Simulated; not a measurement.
Values for one crystal, relaxed and computed with DFT-HSE06 with PAW potentials; other levels are named.

```yaml
volume_per_atom: 26.57 Å³
band_gap: 0.86 eV (direct)
valence_band_maximum: at L
conduction_band_minimum: at L (3 equivalent valleys)
```

Problem. Which compound is it?
A) PbS, rock salt
B) MgSe, wurtzite
C) KI, rock salt
D) CuCl, zinc blende

Solution. A, PbS, rock salt

Space group Fm-3m (rock salt). The HSE06 relaxation kept the symmetry of its start. The hybrid was solved on a coarse mesh, the path and, where they were found, the r²SCAN edge points; its band edges are the extreme levels among these. Point labels and valley counts follow the cell and symmetry of the run, lower than the named group: in cubic rock salt, all four L valleys are equivalent. Spin–orbit coupling is left out wherever it is not named.

Potentials: the later of the program's two PAW sets.
